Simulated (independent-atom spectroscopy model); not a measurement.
## X-ray reflectivity of MgF₂ / Si

Calculated: specular X-ray reflectivity by Parratt recursion with Névot-Croce roughness and Henke factors; no beam divergence or background; θ is the grazing angle of incidence, not 2θ. Photon energy 8047.8 eV; layers from the top.

| layer | density (g/cm³) | thickness (nm) | roughness of its top (nm) |
| --- | --- | --- | --- |
| MgF₂ | 2.94 | 48.4 | 0.86 |
| Si | 2.33 | substrate | 0.2 |

| θ (°) | log₁₀ R |
| --- | --- |
| 0.07 | 0.00 |
| 0.09 | 0.00 |
| 0.11 | 0.00 |
| 0.13 | -0.01 |
| 0.15 | -0.01 |
| 0.17 | -0.01 |
| 0.19 | -0.01 |
| 0.21 | -0.01 |
| 0.23 | -0.03 |
| 0.25 | -0.20 |
| 0.27 | -0.76 |
| 0.29 | -0.98 |
| 0.31 | -1.46 |
| 0.33 | -1.29 |
| 0.35 | -1.58 |
| 0.37 | -1.95 |
| 0.39 | -1.78 |
| 0.41 | -1.86 |
| 0.43 | -2.25 |
| 0.45 | -2.33 |
| 0.47 | -2.18 |
| 0.49 | -2.31 |
| 0.51 | -2.68 |
| 0.53 | -2.69 |
| 0.55 | -2.54 |
| 0.57 | -2.65 |
| 0.59 | -3.01 |
| 0.61 | -3.06 |
| 0.63 | -2.87 |
| 0.65 | -2.93 |
| 0.67 | -3.27 |
| 0.69 | -3.43 |
| 0.71 | -3.20 |
| 0.73 | -3.18 |
| 0.75 | -3.46 |
| 0.77 | -3.77 |
| 0.79 | -3.56 |
| 0.81 | -3.44 |
| 0.83 | -3.62 |
| 0.85 | -4.03 |
| 0.87 | -3.95 |
| 0.89 | -3.71 |
| 0.91 | -3.78 |
| 0.93 | -4.16 |
| 0.95 | -4.37 |
| 0.97 | -4.03 |
| 0.99 | -3.96 |
| 1.01 | -4.23 |
| 1.03 | -4.73 |
| 1.05 | -4.43 |

The reflectivity stays below one half from 0.27° on. Away from its ends the grid shows 10 minima deeper than 0.02 in log₁₀ R, and log₁₀ R is -4.4 at 1.05°.
